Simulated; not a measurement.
Start of a relaxation of Ca2SiSe4:

```cif
data_structure
_symmetry_space_group_name_H-M 'C2/m'
_symmetry_Int_Tables_number 12
_cell_length_a 14.0913
_cell_length_b 3.9371
_cell_length_c 6.8105
_cell_angle_alpha 90.000
_cell_angle_beta 116.514
_cell_angle_gamma 90.000
_cell_volume 338.10
loop_
_atom_site_label
_atom_site_type_symbol
_atom_site_symmetry_multiplicity
_atom_site_Wyckoff_symbol
_atom_site_fract_x
_atom_site_fract_y
_atom_site_fract_z
_atom_site_occupancy
Ca1 Ca 4 i 0.25728 0.00000 0.29965 1
Si1 Si 2 a 0.00000 0.00000 0.00000 1
Se1 Se 4 i 0.11115 0.00000 0.45233 1
Se2 Se 4 i 0.36032 0.00000 0.01871 1
```

Method: DFT PBE, scalar-relativistic, plane waves, PAW. Cutoff 420 eV, Gaussian smearing, Γ-centred meshes. Cell and atoms relax first on a coarse mesh and then on a finer one. In between, the cell is made exact in the group found at 0.06 Å. In metals the finer mesh still leaves noise of several meV/atom or more. The steps can't lower the symmetry of their start. No spin polarisation.

A guess keeps its type if space group and coordination stay and the shape of the cell changes little (axis ratios within about 15 %, angles within 6°); the volume may change.

**Question.** Does it keep its structure type, or change into something else?

**Answer.** It doesn't keep its type. The symmetry stays C2/m (No. 12). The volume per atom shrinks by 4.4 %, from 24.2 to 23.1 Å³. The shortest distance goes from 2.69 Å (Ca–Se) to 2.46 Å (Si–Se). Counting neighbours within 15 % of an atom's shortest distance, the start has Ca 6, Se 4/5, Si 6 and the end Ca 7, Se 1/2, Si 6. In detail, at the end Ca has 7 Se at 3.00–3.11 Å, 1 Ca at 3.54 Å and 1 Se at 3.55 Å; Si is surrounded by 6 Se at 2.46–2.58 Å; Se on its first site has 1 Si at 2.46 Å and 4 Ca at 3.02–3.11 Å; 1 more site not described.

```cif
data_structure
_symmetry_space_group_name_H-M 'C2/m'
_symmetry_Int_Tables_number 12
_cell_length_a 11.9665
_cell_length_b 3.8692
_cell_length_c 7.8514
_cell_angle_alpha 90.000
_cell_angle_beta 117.204
_cell_angle_gamma 90.000
_cell_volume 323.32
loop_
_atom_site_label
_atom_site_type_symbol
_atom_site_symmetry_multiplicity
_atom_site_Wyckoff_symbol
_atom_site_fract_x
_atom_site_fract_y
_atom_site_fract_z
_atom_site_occupancy
Ca1 Ca 4 i 0.83980 0.50000 0.32875 1
Si1 Si 2 a 0.00000 0.00000 0.00000 1
Se1 Se 4 i 0.04670 0.00000 0.34001 1
Se2 Se 4 i 0.34574 0.00000 0.94967 1
```

The last run used a 10×10×6 mesh (in the run's order of axes) for its 7-atom cell and Gaussian smearing of 0.10 eV. Symmetry constrained the relaxation, so the result can be a saddle point.

In counts of neighbours, a slash parts the counts of unlike sites.

Wall times with 7 atoms in the input, where recorded: PBE single point, 12 s; PBE cell relaxation (3 runs), 44 s to 5.5 min each. They ran on one thread of Intel Xeon Platinum 8375C (Ice Lake). Launch command: `dft run input.yaml --threads 1 --pin off --max-ram 2560MiB --backend cpu --events-out ev --progress --plain --runs-dir out`. This isn't a like-for-like benchmark. The hosts were shared, and the program was a development build.
